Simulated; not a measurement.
hypothetical BeS (space group P6_422)

```
BeS
1.0
    3.45194     0.00000     0.00000
   -1.72597     2.98947     0.00000
    0.00000     0.00000     7.81166
Be S
3 3
Cartesian
 -0.86299   1.49473   2.60389
  0.86299   1.49473   5.20777
  1.72597   0.00000   0.00000
 -0.86299   1.49473   6.50971
  0.86299   1.49473   1.30194
  1.72597   0.00000   3.90583
```

This relaxed cell (volume V₀) is scaled evenly in all directions, its shape held. Symmetry pins the atoms to their sites.

The numbers are results of PBE (plane waves to 420 eV, PAW, scalar-relativistic), not measurements. k mesh 11×11×5 (Γ-centred), Fermi-Dirac smearing 0.05 eV. E stands for the smeared free energy. Compression counts positive. With the shape held, the modulus is that of even scaling; a crystal free to change shape is softer. BeS was placed on the given prototype; in this space group it isn't among the measured cells at hand, so it is a hypothetical phase, unless it forms under other conditions; the measured ambient cells at hand have space group No. 216. BeS was relaxed with its symmetry unable to fall. The relaxation of BeS began in P3_121 and ended in this group. The zero of ΔE is the relaxed starting cell.

```
V (Å³/atom)  ΔE (meV/atom)
-----------  -------------
11.286               141.4
11.823                73.9
12.361                30.6
12.898            withheld
13.435                 0.0
13.973                 6.3
14.510                23.6
15.048                50.1
15.585                84.1
```

Question: Fit a third-order Birch-Murnaghan form (E₀, V₀, B₀, B₀′ free) to the given rows and predict ΔE at V = 12.898.

Answer: Least squares on the 8 given rows: ΔE = E₀ + (9V₀B₀/16)·y²·[2 + (B₀′ − 4)y], y = (V₀/V)^(2/3) − 1, with V₀ = 13.436 Å³/atom, B₀ = 99.67 GPa (160.2 GPa = 1 eV/Å³; the term in eV is multiplied by 1000), B₀′ = 3.83, E₀ = 0.01 meV/atom; root-mean-square residual 0.02 meV/atom. At 12.898 the fit gives 7.2 meV/atom; the calculation gives 7.2 meV/atom, the same to the digits shown. For the pressure the fit gives 4.4 GPa against the computed 4.4 GPa.

(A scan under strain: stresses follow from slopes of the energy per volume, elastic moduli from its curvatures.)
